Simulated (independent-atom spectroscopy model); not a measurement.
# X-ray reflectivity of NbN / Ag / TiO₂ / InP

Simulated: specular X-ray reflectivity by Parratt recursion with Névot-Croce roughness and Henke factors; no beam divergence or background; θ is the grazing angle of incidence, not 2θ. Photon energy 6930.3 eV; layers from the top.

```tsv
layer	density (g/cm³)	thickness (nm)	roughness of its top (nm)
NbN	7.64	2.95	0.59
Ag	9.91	9.35	0.93
TiO₂	4.2	2.54	0.56
InP	4.81	substrate	0.85
```

| θ (°) | log₁₀ R |
| --- | --- |
| 0.1 | -0.02 |
| 0.15 | -0.02 |
| 0.2 | -0.03 |
| 0.25 | -0.05 |
| 0.3 | -0.06 |
| 0.35 | -0.09 |
| 0.4 | -0.13 |
| 0.45 | -0.22 |
| 0.5 | -0.38 |
| 0.55 | -0.69 |
| 0.6 | -1.25 |
| 0.65 | -2.16 |
| 0.7 | -2.11 |
| 0.75 | -1.84 |
| 0.8 | -1.86 |
| 0.85 | -2.08 |
| 0.9 | -2.52 |
| 0.95 | -3.48 |
| 1 | -3.67 |
| 1.05 | -2.92 |
| 1.1 | -2.72 |
| 1.15 | -2.72 |
| 1.2 | -2.90 |
| 1.25 | -3.25 |
| 1.3 | -3.95 |
| 1.35 | -4.44 |
| 1.4 | -3.71 |
| 1.45 | -3.41 |
| 1.5 | -3.33 |
| 1.55 | -3.39 |
| 1.6 | -3.59 |
| 1.65 | -3.94 |
| 1.7 | -4.54 |
| 1.75 | -4.97 |
| 1.8 | -4.43 |
| 1.85 | -4.15 |
| 1.9 | -4.06 |
| 1.95 | -4.11 |
| 2 | -4.28 |
| 2.05 | -4.60 |

The reflectivity stays below one half from 0.5° on. Away from its ends the grid shows 4 minima deeper than 0.02 in log₁₀ R, and log₁₀ R is -4.6 at 2.05°.
